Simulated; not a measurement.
Relaxed-ion elastic tensor of MgSnN$_{2}$ in space group Pna2_1 (No. 33; Mg on 4a, Sn on 4a, N on 4a, N on 4a) in GPa (Voigt order), plane-wave PAW LDA; density 5.24 g/cm³, 13.54 Å³ per atom.

```tsv
	1	2	3	4	5	6
1	234	105	84.8	0.0	0.0	0.0
2	105	219	85.9	0.0	0.0	0.0
3	84.8	85.9	219	0.0	0.0	0.0
4	0.0	0.0	0.0	62.5	0.0	0.0
5	0.0	0.0	0.0	0.0	57.8	0.0
6	0.0	0.0	0.0	0.0	0.0	65.8
```

Problem. Is the crystal mechanically stable?

Solution. Yes: the smallest eigenvalue of C is 57.8 GPa.

Problem. Work out the Voigt, Reuss and Hill averages.

Solution. K_V = 136, K_R = 135, K_H = 136; G_V = 63.7, G_R = 63.3, G_H = 63.5 GPa.

Problem. Give Young's modulus, Poisson's ratio, Pugh's ratio and the universal anisotropy index.

Solution. E = 9KG/(3K + G) = 165 GPa; ν = 0.30; K/G = 2.14 (ductile by the Pugh limit of 1.75); A_U = 5G_V/G_R + K_V/K_R − 6 = 0.03.

Problem. Estimate the sound speeds and the Debye temperature.

Solution. v_l = √((K + 4G/3)/ρ) = 6480 m/s, v_t = √(G/ρ) = 3480 m/s, mean 3890 m/s; Θ = (h/k)(3n/4πV)^(1/3) v_m = 485 K.

Problem. How much does each axis shrink under pressure?

Solution. Linear compressibilities β_i = Σ_j S_ij (j = 1 to 3): x 2.2, y 2.4, z 2.8 per TPa.

The cell was relaxed with LDA under the symmetry of its start. Spin–orbit coupling is left out wherever it is not named.

Potentials: the later of the program's two PAW sets.
